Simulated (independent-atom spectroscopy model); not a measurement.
Calculated: angle-resolved photoelectron peak ratio of a uniform film on a substrate, with effective attenuation lengths from TPP-2M inelastic mean free paths (nominal band gaps) corrected for elastic scattering by the single-scattering albedo, Dirac-Hartree-Slater cross sections, magic-angle geometry in the dipole approximation. Angles are from the surface normal. Film TiSi₂ (3.64 g/cm³) on InP (4.81 g/cm³), photon energy 9251.7 eV, peaks Ti 1s (film) and In 2p3/2 (substrate).

Attenuation lengths: 6.61 nm for the film peak in the film, 8.25 nm for the substrate peak in the film and 8.48 nm in the substrate.

Problem. The model is R = R∞·[1 − exp(−d/(L_f cos θ))]/exp(−d/(L_s cos θ)), with L_f and L_s the lengths of the film and substrate peaks in the film, and R∞ = 0.7358 the ratio of the two bulk signals. How thick is the film?

| emission angle (°) | film/substrate ratio |
| --- | --- |
| 0 | 0.117 |
| 10 | 0.118 |
| 20 | 0.124 |
| 30 | 0.136 |
| 40 | 0.154 |
| 45 | 0.168 |
| 50 | 0.186 |
| 55 | 0.211 |

Solution. d = 1.0 nm. At normal emission 1 − exp(−d/L_f) = 0.140 and exp(−d/L_s) = 0.886, which gives R ≈ 0.117.
